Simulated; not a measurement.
ZrO₂:
Space group P2₁/c (No. 14); a = 5.1276 Å, b = 5.2116 Å, c = 5.2956 Å, α = γ = 90.00°, β = 99.60°

| atom | site | symmetry | x | y | z |
|---|---|---|---|---|---|
| Zr | 4e | 1 | 0.2772 | 0.0433 | 0.2095 |
| O | 4e | 1 | 0.0700 | 0.3366 | 0.3413 |
| O | 4e | 1 | 0.5514 | 0.2577 | 0.0205 |

Relaxed at zero pressure with the unnamed program at the PBEsol level (PAW).

**Question.** The volume is lowered by 6 % and shape and atoms relax at that volume. What pressure results, and how do the axes share the change?

**Answer.** 9.2 GPa; a -2.6 %, b 0.0 %, c -3.9 %; the energy rises by 20 meV/atom.

**Question.** The gap sampled on the k-mesh is 3.60 eV before. And after?

**Answer.** 4.11 eV.

**Question.** Give the new structure.

**Answer.** 
Space group P2₁/c (No. 14); a = 4.9943 Å, b = 5.2101 Å, c = 5.0876 Å, α = γ = 90.00°, β = 97.80°

| atom | site | symmetry | x | y | z |
|---|---|---|---|---|---|
| Zr | 4e | 1 | 0.2768 | 0.0394 | 0.2128 |
| O | 4e | 1 | 0.0904 | 0.3726 | 0.3097 |
| O | 4e | 1 | 0.5559 | 0.2611 | 0.0122 |

The phase is kept; no other phase was compared at this pressure.

Space group P2_1/c. The PBEsol relaxation kept the symmetry of its start. The run is not spin-polarised. Scalar-relativistic: spin–orbit coupling is off unless named, which matters more the heavier the elements.

Potentials: the earlier of the program's two PAW sets. The files were generated under PBE; for other functionals the program regenerates the frozen cores, and for LDA and PBEsol the local potential too.
